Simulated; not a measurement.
**Is this CrGe stable against decomposition?**

The calculation used an electronic-structure code, DFT PBE, scalar-relativistic, plane waves, PAW. All cells share a 420 eV cutoff and Γ-centred k meshes spaced at most about 0.3 Å⁻¹ (about 0.25 or finer for metals, 2π included). No spin polarisation.

The zero of energy is the elements' standard structures at the same level; no fitted shifts are applied.

All energies are static (0 K, no zero-point motion).

The competitors are the elements and 3 reference phases of this chemical system (from databases or known types: Cr3Ge, Cr5Ge3, CrGe), relaxed at the same level; other known phases may be missing.

The candidate was reached from: WC type (P-6m2).

```
Cr Ge
1.0
     2.94485    0.00000    0.00000
    -1.47243    2.55032    0.00000
     0.00000    0.00000    3.64502
Cr Ge
1 1
Direct
  0.00000 0.00000 0.00000
  0.66667 0.33333 0.50000
```

The lowest competing mixture at this composition:

```tsv
phase	space group	source	share of atoms	ΔE_f (eV/atom)
Ge	-	element	0.3333	-0.0032
Cr3Ge	Pm-3n (No. 223)	Materials Project	0.6667	-0.110
```

The lowest database cell of Ge (-0.0032) lies slightly below the reference, hence the non-zero entry.

Problem. What are the hull's energy here, the candidate's formation energy and its margin?

Solution. The hull lies at -0.074 eV/atom, the weighted sum of the last column. The candidate has 0.133 eV/atom, which is 0.21 eV/atom above it. The candidate matches no cell in the subsets of the Crystallography Open Database and the Materials Project at hand. A phase this far over the hull is unlikely to be made. It has the tungsten carbide type.
